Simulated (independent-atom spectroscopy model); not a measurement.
Calculated for a thin film: kinematic factor at the mean atomic weight, Rutherford cross section in the laboratory frame with L'Ecuyer screening, area = atoms × cross section. Energy loss, isotope splitting and nuclear resonances are left out, resolution is ideal, and atoms about as light as the ion give no peak. Conditions: 0.3 MeV ¹H ions, scattering angle 170°.

Problem. Which composition gives this spectrum?

```
energy (keV)  relative intensity
       258.7                14.2
       286.8                 8.4
       292.9               100.0
```

In this model the signal per atom, relative to the largest, is 0.0380 for the peak at 258.7, 0.337 for the peak at 286.8, 1.00 for the peak at 292.9.

A. YErAl₄
B. YEr₄Al₁₅
C. YErAl₆
D. Y₂Er₃Al₁₄

Solution. B. Assignments: 258.7 Al, 286.8 Y, 292.9 Er. Intensity over signal per atom gives Al 14.2/0.0380 ≈ 380, Y 8.4/0.337 ≈ 25, Er 100.0/1.00 ≈ 100, in the ratio 15 : 1 : 4.
